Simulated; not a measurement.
# NaTiSnP₃O₁₂: Field gradients at the nuclei

The cell is a computed structure from the Materials Project (it need not be an observed phase).

```cif
data_NaTiSnP3O12
_symmetry_space_group_name_H-M 'R3c:H'
_symmetry_Int_Tables_number 161
_cell_length_a 8.6807
_cell_length_b 8.6807
_cell_length_c 22.4248
_cell_angle_alpha 90.000
_cell_angle_beta 90.000
_cell_angle_gamma 120.000
loop_
_atom_site_label
_atom_site_type_symbol
_atom_site_symmetry_multiplicity
_atom_site_Wyckoff_symbol
_atom_site_fract_x
_atom_site_fract_y
_atom_site_fract_z
Na Na 6 a 0.0000 0.0000 0.4992
Ti Ti 6 a 0.0000 0.0000 0.3547
Sn Sn 6 a 0.0000 0.0000 0.6470
P P 18 b 0.6649 0.0427 0.5840
O13 O 18 b 0.1632 0.9722 0.4113
O19 O 18 b 0.8306 0.0214 0.5882
O25 O 18 b 0.9762 0.8037 0.3060
O31 O 18 b 0.0285 0.2106 0.6936
```

One atom of each set is listed; the run and its k-mesh use a cell of 36 atoms with edges of 9.00, 9.00, 9.00 Å.

Computed with an electronic-structure code: DFT, r2SCAN, plane waves and PAW, scalar-relativistic, 500 eV cutoff, Γ-centred 3×3×3 k-points, Fermi–Dirac smearing 0.02 eV.

V_zz is the principal component of the electric field gradient with the largest magnitude, η = (V_xx − V_yy)/V_zz and C_Q = eQV_zz/h. ν_Q = 3|C_Q|/[2I(2I − 1)].

²³Na: I = 3/2, Q = 104.0 mb; Ti-47: I = 5/2, Q = 302.0 mb; ¹⁷O: I = 5/2, Q = -25.58 mb. Q values from Pyykkö, Mol. Phys. 116, 1328 (2018).

```tsv
site	atoms	first shell	C_Q (MHz)	η	ν_Q (MHz)
Na	2	6 O at 2.51–2.54 Å	-2.37	0.00	1.19
Ti	2	6 O at 1.95–2.00 Å	-3.19	0.00	0.479
O13	6	1 P at 1.55 Å, 1 Ti at 2.00 Å, angle 146°; also 1 Na at 2.51 Å	-6.24	0.24	0.937
O19	6	1 P at 1.54 Å, 1 Sn at 2.05 Å, angle 144°; also 1 Na at 2.54 Å	-7.18	0.42	1.08
O25	6	1 P at 1.55 Å, 1 Ti at 1.95 Å, angle 158°	-6.39	0.05	0.959
O31	6	1 P at 1.53 Å, 1 Sn at 2.01 Å, angle 150°	-7.54	0.22	1.13
```

An axis of threefold or higher order runs through Na and Ti, so V_zz lies along it and η is zero. At O13 and O25 V_zz points along the shorter of its two bonds, to P (within 9°) in each case. 

Sn, P have no stable isotope with a ground-state quadrupole moment in the table, so these sites are left out.

At this cell the principal stresses reach 5 GPa in size with r2SCAN, which can matter for small gradients. The largest force is 0.3 eV/Å, so the atoms aren't at the calculated equilibrium and relaxing them would move these values. Without spin–orbit coupling (the program notes it for Sn) the gradients can shift by some per cent, and by up to a factor of two, as the program warns.

The run behind this (36 atoms in its input) needed 3.7 min (wall time) on one thread of Arm Neoverse V1. Command: `dft run input.yaml --threads 1 --pin off --max-ram 2560MiB --backend cpu --events-out ev --progress --plain --runs-dir out`. The host was shared, so the time is rough. The program was a development build.
